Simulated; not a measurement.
CdSe:
```
CdSe
1.0
    0.00000     2.81380     2.81380
    2.81380     0.00000     2.81380
    2.81380     2.81380     0.00000
Cd Se
1 1
Direct
  0.50000   0.50000   0.50000
  0.00000   0.00000   0.00000
```

Relaxed with PBEsol. Special points in fractions of this cell's reciprocal vectors: Γ (0.000, 0.000, 0.000); X (0.500, 0.000, 0.500); U (0.625, 0.250, 0.625); K (0.375, 0.375, 0.750); L (0.500, 0.500, 0.500); W (0.500, 0.250, 0.750).

### Question
List the band energies nearest the Fermi level at these points for DFT-PBEsol with PAW potentials.

### Answer
In eV from the Fermi level; about four levels below and three above (degenerate sets whole), none deeper than 8.9 eV; … stands for higher levels left out; points with the same levels are listed once.

```csv
k,below,above
Γ,-8.00 -8.00 -8.00 -0.74 -0.74 -0.74,0.21 …
X,-4.54 -2.32 -2.32 -0.55,5.27 10.00 …
U,-7.44 -3.95 -3.92 -1.57,1.44 6.20 8.30
L,-7.83 -7.83 -5.29 -0.04 -0.04,2.84 5.16 5.16
W,-7.36 -3.50 -3.50 -3.30,3.07 5.85 …
```

Space group Fm-3m (rock salt). This is a known high-pressure phase of the composition, computed here at zero pressure and temperature. The cell was relaxed with PBEsol under the symmetry of its start; of distortions, only those at the zone centre were tested. Spin–orbit coupling is left out wherever it is not named.

Potentials: the later of the program's two PAW sets.
